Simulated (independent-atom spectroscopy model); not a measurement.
**CePrO₄: ion backscattering**

Material: CePrO₄, density 6.554 g/cm³ (from a DFT-relaxed cell). Simulated ion backscattering from a thin film (Rutherford cross sections with L'Ecuyer screening, mean atomic weights, no energy loss or resonances); ideal resolution, and atoms about as light as the ion give no peak.

Conditions: 1.5 MeV ⁴He ions, scattering angle 165°.

```csv
energy (keV),assignment,relative intensity,kinematic factor,cross section (b/sr)
549,O,6.6,0.3659,0.134
1341,Ce,96.7,0.8937,7.89
1341,Pr,100.0,0.8943,8.16
```
